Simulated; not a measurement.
# One compound in many structure types

Relaxing one composition in several structure types shows which are competitive, which pressure would favour, and how volume and gap change with structure.

Sn, diamond serves as the reference. The reference is the lowest phase computed, which need not be the stable form in nature.

**Data**

Methods, by column: energy: r²SCAN, total energy at 0 K with the change to a 700 eV cutoff added (comparable within one formula alone); volume per atom: r²SCAN, relaxed cell; gap: r²SCAN; bulk modulus: r²SCAN, equation-of-state fit.

Working rules: ΔE = E − E_ref; ΔV = V − V_ref; temperature scale ΔE/k_B = 11.605 K/meV × ΔE.

| crystal | E (eV/atom) | V (Å³/atom) | gap (eV) | B₀ (GPa) | ΔE (meV/atom) | ΔV (Å³/atom) | ΔE/k_B (K) |
|---|---|---|---|---|---|---|---|
| Sn, hcp (Mg type) | −6038.399 | 26.99 | 0.00 | 51.7 | 241.0 | −8.40 | 2800 |
| Sn, body-centred tetragonal | −6038.411 | 27.17 | 0.00 | 50.6 | 229.0 | −8.22 | 2700 |
| Sn, A7 type, Pm-3m | −6038.509 | 28.56 | 0.00 | 53.8 | 131.0 | −6.83 | 1500 |
| Sn, diamond, reference | −6038.640 | 35.39 | 0.00 | – | 0.0 | 0.00 | 0 |

Started from generated or typed cells, with no claim that the phase is known: Sn, hcp (Mg type); Sn, A7 type, Pm-3m. The cell named Sn, A7 type, Pm-3m is simple cubic, the undistorted high-symmetry limit of the rhombohedral A7 structure, so its values are those of simple cubic Sn. Known as high-pressure phases, here at zero pressure: Sn, body-centred tetragonal. Known as low-temperature phases: Sn, diamond. No gap (0.00) means none at this level, which can close a small real gap. Spin–orbit coupling is left out unless named.

**Worked example**

Worked for Sn, A7 type, Pm-3m:

1. ΔE = 1000 × (−6038.509 − (−6038.640)) = 131.0 meV/atom
2. ΔV = 28.56 − 35.39 = −6.83 Å³/atom
3. ΔE/k_B: 11.605 × 131.0 = 1500 K

**Result**

Ranking by ΔE, lowest first: Sn, diamond (0.0 ± 5.0), Sn, A7 type, Pm-3m (131.0 ± 5.0), Sn, body-centred tetragonal (229.0 ± 5.0), Sn, hcp (Mg type) (241.0 ± 5.0). The ± follows from allowances picked for this note (energy 0.004 eV/atom, 3 meV/atom on the figure itself), carried to first order and added in quadrature, each row's own inputs moving alone; ≈ joins neighbours closer than their two ± added in quadrature.

Denser than the reference, so favoured by pressure; with fixed volumes the enthalpies cross at P ≈ 0.1602 ΔE/|ΔV|: Sn, A7 type, Pm-3m 0.1602 × 131.0/6.83 = 3.1 GPa, Sn, body-centred tetragonal 0.1602 × 229.0/8.22 = 4.5 GPa, Sn, hcp (Mg type) 0.1602 × 241.0/8.40 = 4.6 GPa. Each is against the reference alone, so another phase may come first, and differences in compressibility move them.

**Caveats**

Vibrational free energy is left out, and phases that were not computed could lie lower. Rows are a sample of the computed phases of this formula. Limits of the draw: a spread of over 30 meV/atom, none over 0.9 eV/atom above the reference, within 8 meV/atom of the lowest or within 3 meV/atom of a neighbour. As a rule kept out of such tables: 4f compounds, open-shell compounds run without a Hubbard term, cells found unstable in the tests at hand, cells close to a higher symmetry, and runs set to a pressure or over 12 % in volume from the crystal's fullest run. A dash marks a value that is not given here.
